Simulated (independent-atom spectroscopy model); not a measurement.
NdB₃O₆: ion backscattering

Material: NdB₃O₆, density 4.47 g/cm³ (from a DFT-relaxed cell). Calculated for a thin film: kinematic factor at the mean atomic weight, Rutherford cross section in the laboratory frame with L'Ecuyer screening, area = atoms × cross section. Energy loss, isotope splitting and nuclear resonances are left out, resolution is ideal, and atoms about as light as the ion give no peak.

Conditions: 2 MeV ⁴He ions, scattering angle 165°.

```
energy (keV)  assignment  relative intensity  kinematic factor  cross section (b/sr)
         433           B                 1.6            0.2166                0.0252
         732           O                 9.5            0.3659                0.0757
        1793          Nd               100.0            0.8966                  4.76
```

Q: How do the shares of the listed intensity compare with the atomic fractions?

A: Nd: 90.0 % of the intensity, 10.0 % of the atoms; O: 8.6 % of the intensity, 60.0 % of the atoms; B: 1.4 % of the intensity, 30.0 % of the atoms. The Rutherford cross section grows roughly as Z².
